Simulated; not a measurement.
BeMo2 (cubic Laves (MgCu2 type), space group No. 227) under volume change, plane-wave PAW PBEsol, scaled uniformly.

```tsv
V (Å³/atom)	E − E(relaxed) (meV/atom)	P (GPa)
13.968	79.1	19.83
14.428	33.3	12.20
14.889	7.9	5.65
15.349	0.0	0.00
15.810	7.2	-4.89
16.270	27.5	-9.12
16.731	59.1	-12.78
```

Q: What does a third-order Birch–Murnaghan fit give for V₀, B₀ and B′?

A: V₀ = 15.35 Å³/atom, B₀ = 175 GPa, B′ = 3.9.

Space group Fd-3m (cubic Laves (MgCu2 type)). A made-up cell: these elements were put on the sites of a structure type; neither database checked (COD, Materials Project) lists it. Whether it is the stable phase at ambient conditions was not checked. The PBEsol relaxation kept the symmetry of its start; phonons show weakly imaginary modes. The run is not spin-polarised.

Potentials: the earlier of the program's two PAW sets. The files were generated under PBE; for other functionals the program regenerates the frozen cores, and for LDA and PBEsol the local potential too.
